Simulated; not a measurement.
Data:

K₃IO:
```xyz
5
Lattice="5.1337 0.0000 0.0000 0.0000 5.1337 0.0000 0.0000 0.0000 5.1337" Properties=species:S:1:pos:R:3 pbc="T T T"
K      2.5668     0.0000     0.0000
K      0.0000     2.5668     0.0000
K      0.0000     0.0000     2.5668
I      2.5668     2.5668     2.5668
O      0.0000     0.0000     0.0000
```

This is the LDA-relaxed structure.

### Question
All from DFT-LDA with PAW potentials, unless another level is named. Give the vibrational entropy at 300 K.

### Answer
41.8 J/(K·mol of atoms).

### Question
What about the highest zone-centre frequency (without LO–TO term)?

### Answer
241 cm⁻¹.

### Question
Next, the Debye temperature from the elastic constants?

### Answer
252 K.

### Question
Predict the elastic constants (relaxed ions, GPa).

### Answer
C11 = 55.9, C12 = 11.4, C44 = 13.9.

Space group Pm-3m (anti-perovskite). The first step of the workflow began from a Materials Project structure, measured or hypothetical; the Crystallography Open Database files this formula in space group No. 221, but the cells were not matched. Whether it is the stable phase at ambient conditions was not checked. The cell was relaxed with LDA under the symmetry of its start; phonons on a q-mesh show no instability. Spin–orbit coupling is left out wherever it is not named.

Potentials: the later of the program's two PAW sets.
